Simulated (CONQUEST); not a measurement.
Consider a self-consistent single point of PbSe (Fm-3m, 8 atoms in the cell; from Materials Project mp-2201).

```
CELL_PARAMETERS angstrom
      6.18165     0.00000     0.00000
      0.00000     6.18165     0.00000
      0.00000     0.00000     6.18165
ATOMIC_POSITIONS crystal
  Pb 0.00000 0.00000 0.00000
  Pb 0.00000 0.50000 0.50000
  Pb 0.50000 0.00000 0.50000
  Pb 0.50000 0.50000 0.00000
  Se 0.50000 0.00000 0.00000
  Se 0.50000 0.50000 0.50000
  Se 0.00000 0.00000 0.50000
  Se 0.00000 0.50000 0.00000
```

Computed with PBE, numerical atomic orbitals double-zeta with polarisation (the shipped basis), PseudoDojo norm-conserving potentials made for PBE in CONQUEST 1.3.

CONQUEST settings:

- basis = DZP
- Diag.MPMeshX, Y, Z = 5 5 5
- potentials = PseudoDojo norm-conserving PBE
- Grid.GridCutoff = 140 Ha
- DM.SolutionMethod = diagon
- Diag.MPShiftX = 0.10000000
- Diag.MPShiftY = 0.10000000
- Diag.MPShiftZ = 0.10000000
- Diag.SmearingType = 1
- Diag.kT = 0.001837 Ha
- Diag.MPOrder = 0
- minE.SCTolerance = 1.0e-07
- SC.MaxIters = 100
- SC.LinearMixingFactor = 0.5
- AtomMove.TypeOfRun = static

Results:

Number of valence electrons: 120
Number of bands: 144
Number of k-points after the program's reduction: 93
Size of the basis: 144
Number of SCF iterations: 7
FFT grid: 64 × 64 × 64
Free energy E − TS: -20858.8831 eV
Pressure: 1.37 GPa

Spin-orbit coupling is left out, which matters for bands and gaps with elements this heavy. The program uses no crystal symmetry, so grid and mesh can part values that symmetry would make equal. The atom-centred basis is finite, which shifts total energies and pressures against plane waves. The structure comes from a collection of computed structures, made at another level of theory; the collection holds predicted forms beside known ones.

Cost on one core: roughly 2.2 core-minutes.
